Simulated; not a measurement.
A: LaBi (rock salt), a = b = c = 6.661 Å, α = β = γ = 90.00°
B: InAs (zinc blende), a = b = c = 6.1863 Å, α = β = γ = 90.00°
C: BeSe (zinc blende), a = b = c = 5.1778 Å, α = β = γ = 90.00°
D: AlRu (CsCl type), a = b = c = 3.004 Å, α = β = γ = 90.00°
E: Mg₂Sn (antifluorite type, space group Fm-3m), a = b = c = 6.8161 Å, α = β = γ = 90.00°

Scan: energy over volume and axial ratio (atoms clamped). One method and one kind of scan serve all of them; meshes and ranges differ. AlRu is run without spin polarisation. All were relaxed with their symmetry unable to fall. At this level the bands of InAs touch or barely overlap; measurements give the solid a gap. At this level the bands of Mg2Sn touch or barely overlap; measurements give the solid a gap. LaBi is run without spin polarisation. Spin-orbit coupling is left out.

Question: Rank these by shear modulus C′ = (C11 − C12)/2 (fitted) (highest first), as PBE (plane waves to 420 eV, PAW, scalar-relativistic) gives it.

Answer: D (86 GPa), A (51 GPa), C (39 GPa), E (22 GPa), B (16 GPa)

(Under strain, the slope of the energy per volume gives the stress and its curvature an elastic modulus.)
